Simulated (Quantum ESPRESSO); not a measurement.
# Ge4AlSi2As: input and log of a self-consistent run

Computed values, not a measurement. The program is pw.x of Quantum ESPRESSO 7.5 (plane-wave density functional theory). The cell is made up: 8 atoms on a zincblende/diamond lattice, with randomly drawn elements, strain and displacements, not relaxed. PseudoDojo standard norm-conserving files (v0.5 for PBE, v0.4.1 for LDA and PBEsol) set the functional; there is no spin polarisation, spin-orbit coupling or dispersion term, and the masses in the input are unused placeholders.

Input:

```
&control calculation='scf', pseudo_dir='./dojo.nc.sr.pbe.v0_5.standard.upf', outdir='./o', disk_io='low', tprnfor=.true., tstress=.true. /
&system ibrav=0, nat=8, ntyp=4, nbnd=51, ecutwfc=84.00895049, nosym=.true., tot_charge=0,
 occupations='smearing', smearing='fd', degauss=0.0073498644
/
&electrons conv_thr=7.350e-09, electron_maxstep=60, /
ATOMIC_SPECIES
Al 1.0 Al.upf
As 1.0 As.upf
Ge 1.0 Ge.upf
Si 1.0 Si.upf
CELL_PARAMETERS angstrom
5.6175 0.0 0.0
0.0 5.6175 0.0
0.0 0.0 5.6175
ATOMIC_POSITIONS angstrom
Ge -0.0787 -0.0758 -0.0112
Al -0.0771 2.8258 2.7769
Ge 2.8146 0.0015 2.7773
Si 2.7888 2.83 0.0962
Ge 1.4835 1.4052 1.4296
As 1.3764 4.1899 4.2603
Si 4.1903 1.417 4.1874
Ge 4.2502 4.3685 1.4573
K_POINTS automatic
6 6 6 1 1 1
```

The log is shortened where brackets say so; the opening notice, blank lines, dates and the lines on written files are dropped, and the path of the files is cut. It prints rydbergs, bohrs and kilobars, and counts compression as positive stress.

```
     Program PWSCF v.7.5
     Parallel version (MPI & OpenMP), running on       4 processor cores
     Number of MPI processes:                 4
     Threads/MPI process:                     1
     [start-up lines left out]
     bravais-lattice index     =            0
     lattice parameter (alat)  =      10.6155  a.u.
     unit-cell volume          =    1196.2607 (a.u.)^3
     number of atoms/cell      =            8
     number of atomic types    =            4
     number of electrons       =        82.00
     number of Kohn-Sham states=           51
     kinetic-energy cutoff     =      84.0090  Ry
     charge density cutoff     =     336.0358  Ry
     scf convergence threshold =      7.3E-09
     mixing beta               =       0.7000
     number of iterations used =            8  plain     mixing
     Exchange-correlation= PBE
                           (   1   4   3   4   0   0   0)
     [axes and pseudopotential details left out]
   Cartesian axes
     site n.     atom                  positions (alat units)
         1        Ge     tau(   1) = (  -0.0140098  -0.0134935  -0.0019938  )
         2        Al     tau(   2) = (  -0.0137250   0.5030352   0.4943302  )
         3        Ge     tau(   3) = (   0.5010414   0.0002670   0.4944014  )
         4        Si     tau(   4) = (   0.4964486   0.5037828   0.0171251  )
         5        Ge     tau(   5) = (   0.2640854   0.2501469   0.2544904  )
         6        As     tau(   6) = (   0.2450200   0.7458656   0.7583979  )
         7        Si     tau(   7) = (   0.7459368   0.2522474   0.7454206  )
         8        Ge     tau(   8) = (   0.7565999   0.7776591   0.2594215  )
     number of k points=   108  Fermi-Dirac smearing, width (Ry)=  0.0073
     Number of k-points >= 100: set verbosity='high' to print them.
     Dense  grid:   124289 G-vectors     FFT dimensions: (  64,  64,  64)
     Estimated max dynamical RAM per process >     509.07 MB
     Estimated total dynamical RAM >       1.90 GB
     Initial potential from superposition of free atoms
     starting charge      81.9928, renormalised to      82.0000
     Starting wfcs are   57 randomized atomic wfcs
     total cpu time spent up to now is       11.1 secs
     per-process dynamical memory:   433.3 Mb
     Self-consistent Calculation
     iteration #  1     ecut=    84.01 Ry     beta= 0.70
     Davidson diagonalization with overlap
     ethr =  1.00E-02,  avg # of iterations =  3.9
     Threshold (ethr) on eigenvalues was too large:
     Diagonalizing with lowered threshold
     Davidson diagonalization with overlap
     ethr =  2.28E-04,  avg # of iterations =  6.6
     total cpu time spent up to now is       81.4 secs
     total energy              =    -948.17840884 Ry
     estimated scf accuracy    <       0.20336579 Ry
     iteration #  2     ecut=    84.01 Ry     beta= 0.70
     Davidson diagonalization with overlap
     ethr =  2.48E-04,  avg # of iterations =  2.3
     total cpu time spent up to now is      114.6 secs
     total energy              =    -948.18481915 Ry
     estimated scf accuracy    <       0.06345147 Ry
     iteration #  3     ecut=    84.01 Ry     beta= 0.70
     Davidson diagonalization with overlap
     ethr =  7.74E-05,  avg # of iterations =  2.5
     total cpu time spent up to now is      145.1 secs
     total energy              =    -948.20363816 Ry
     estimated scf accuracy    <       0.02115819 Ry
     iteration #  4     ecut=    84.01 Ry     beta= 0.70
     Davidson diagonalization with overlap
     ethr =  2.58E-05,  avg # of iterations =  2.4
     total cpu time spent up to now is      169.7 secs
     total energy              =    -948.20738466 Ry
     estimated scf accuracy    <       0.00047057 Ry
     iteration #  5     ecut=    84.01 Ry     beta= 0.70
     Davidson diagonalization with overlap
     c_bands:  1 eigenvalues not converged
     ethr =  5.74E-07,  avg # of iterations =  9.2
     total cpu time spent up to now is      207.8 secs
     total energy              =    -948.20754123 Ry
     estimated scf accuracy    <       0.00008488 Ry
     iteration #  6     ecut=    84.01 Ry     beta= 0.70
     Davidson diagonalization with overlap
     ethr =  1.04E-07,  avg # of iterations =  2.2
     total cpu time spent up to now is      234.2 secs
     total energy              =    -948.20756031 Ry
     estimated scf accuracy    <       0.00001466 Ry
     iteration #  7     ecut=    84.01 Ry     beta= 0.70
     Davidson diagonalization with overlap
     ethr =  1.79E-08,  avg # of iterations =  2.0
     total cpu time spent up to now is      265.0 secs
     total energy              =    -948.20756350 Ry
     estimated scf accuracy    <       0.00000088 Ry
     iteration #  8     ecut=    84.01 Ry     beta= 0.70
     Davidson diagonalization with overlap
     ethr =  1.08E-09,  avg # of iterations =  3.1
     total cpu time spent up to now is      294.1 secs
     total energy              =    -948.20756374 Ry
     estimated scf accuracy    <       0.00000013 Ry
     iteration #  9     ecut=    84.01 Ry     beta= 0.70
     Davidson diagonalization with overlap
     ethr =  1.63E-10,  avg # of iterations =  2.0
     total cpu time spent up to now is      322.1 secs
     total energy              =    -948.20756378 Ry
     estimated scf accuracy    <       0.00000002 Ry
     iteration # 10     ecut=    84.01 Ry     beta= 0.70
     Davidson diagonalization with overlap
     ethr =  1.90E-11,  avg # of iterations =  2.1
     total cpu time spent up to now is      350.4 secs
     End of self-consistent calculation
     [lines on levels left out]
!    total energy              =    -948.20756378 Ry
     estimated scf accuracy    <          2.1E-09 Ry
     smearing contrib. (-TS)   =      -0.00154656 Ry
     internal energy E=F+TS    =    -948.20601722 Ry
     The total energy is F=E-TS. E is the sum of the following terms:
     one-electron contribution =    -591.24715131 Ry
     hartree contribution      =     342.82960162 Ry
     xc contribution           =    -230.47458309 Ry
     ewald contribution        =    -469.31388445 Ry
     convergence has been achieved in  10 iterations
     Forces acting on atoms (cartesian axes, Ry/au):
     atom    1 type  3   force =     0.03239026    0.09495682   -0.02138815
     atom    2 type  1   force =     0.01957209   -0.02266759    0.00091479
     atom    3 type  3   force =    -0.00315785    0.03039649    0.05231469
     atom    4 type  4   force =     0.04760318   -0.00361601   -0.02414817
     atom    5 type  3   force =    -0.06570240    0.01266011   -0.01379503
     atom    6 type  2   force =     0.01338697   -0.02965227   -0.01512663
     atom    7 type  4   force =    -0.01612471    0.01076511    0.02633631
     atom    8 type  3   force =    -0.02796754   -0.09284266   -0.00510781
     Total force =     0.185489     Total SCF correction =     0.000291
     Computing stress (Cartesian axis) and pressure
          total   stress  (Ry/bohr**3)                   (kbar)     P=       40.57
   0.00028082  -0.00005540  -0.00017574           41.31       -8.15      -25.85
  -0.00005540   0.00026193  -0.00015917           -8.15       38.53      -23.41
  -0.00017574  -0.00015917   0.00028467          -25.85      -23.41       41.88
     init_run     :     10.37s CPU     10.78s WALL (       1 calls)
     electrons    :    334.45s CPU    339.32s WALL (       1 calls)
     forces       :      3.69s CPU      3.74s WALL (       1 calls)
     stress       :     13.21s CPU     13.26s WALL (       1 calls)
     [timing details left out]
     PWSCF        :   6m 2.22s CPU   6m 7.71s WALL
     JOB DONE.
```

In other units: free energy -12901.021 eV for the cell, pressure 4.06 GPa, largest force component 2.441 eV/Å. A rerun of a related cell, with the same atoms placed differently, at 1437 eV and a 8 x 8 x 8 mesh moved values by no more than 0.003 eV in energy, 0.02 GPa in stress and 0.006 eV/Å in force.